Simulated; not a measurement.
The relaxed structure here is a generated cell of Ir: the first start was made by placing the elements on the sites of a structure type, and the end was not matched to a known phase here, so it may be hypothetical. Known forms of Ir include space group No. 225.

A relaxed structure of Ir. Space group I4₁/amd (No. 141), AFLOW prototype A_tI4_141_a (A5, as in Sn). The numbers are results of PBEsol (plane waves to 420 eV, PAW, scalar-relativistic), not measurements.

Space group I4₁/amd, origin choice 1 (No. 141); a = b = 4.804 Å, c = 2.717 Å, α = β = γ = 90.00°

```tsv
atom	site	symmetry	x	y	z
Ir	4a	-4m2	0.0000	0.0000	0.0000
```
(The calculation used a cell of 2 atoms; values per cell refer to that cell.)

```json
{
  "volume_per_atom": "15.68 Å³",
  "band_gap": "no gap (metallic)",
  "Density of states at the Fermi level": "about 1.0 states/eV/atom (0.05 eV Fermi–Dirac broadening, 19×19×19 k-mesh)",
  "shortest_distances": "Ir–Ir 2.50 Å",
  "k-mesh": "19×19×19"
}
```

No spin polarisation in the result.

The run could not lower the symmetry of its start; a shaken copy of this end point relaxes with PBEsol to Fm-3m (No. 225), 0.75 eV/atom lower.
